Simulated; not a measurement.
A scan (energy against volume; even scaling of the relaxed cell, symmetry kept) gave these values. Level of theory: PBEsol (plane waves to 420 eV, PAW, scalar-relativistic).

- Bulk modulus at fixed cell shape B₀ (third-order Birch-Murnaghan fit): 139 GPa
- Pressure derivative B₀′ (fit): 4.5
- Equilibrium volume of the fit: 11.52 Å³/atom

Problem. Of these crystals, all scanned alike, which one is it?
(A) LaMnO₃ (space group R-3c)
(B) NbP (NbAs type, space group I4_1md)
(C) SiO₂ (alpha-cristobalite type, space group P4_12_12)
(D) Se (trigonal-Se type, space group P3_121)

Solution. A, LaMnO₃ (space group R-3c). The others have, for the bulk modulus at fixed cell shape: Se 34.3 GPa, SiO2 14.2 GPa, NbP 205 GPa

All were relaxed with their symmetry unable to fall. At this level the bands of NbP touch or barely overlap. LaMnO3 is run spin-polarised and with no Hubbard U. NbP is run without spin polarisation. The NbAs type is the known structure of NbP. Relaxed LaMnO3 ends ferromagnetic. This is one of several known forms of LaMnO3; the measured ambient cells at hand have space group No. 62. The magnetic order is the one the run started from; other orders were not tried. (This holds for the magnetic or f-shell members.) With the shape held, the modulus is that of even scaling; a crystal free to change shape is softer. On this mesh the relaxed cell isn't quite at rest: it carries a pressure of -0.2 GPa (compression positive) at the zero of the scan.

(Under strain, the slope of the energy per volume gives the stress and its curvature an elastic modulus.)
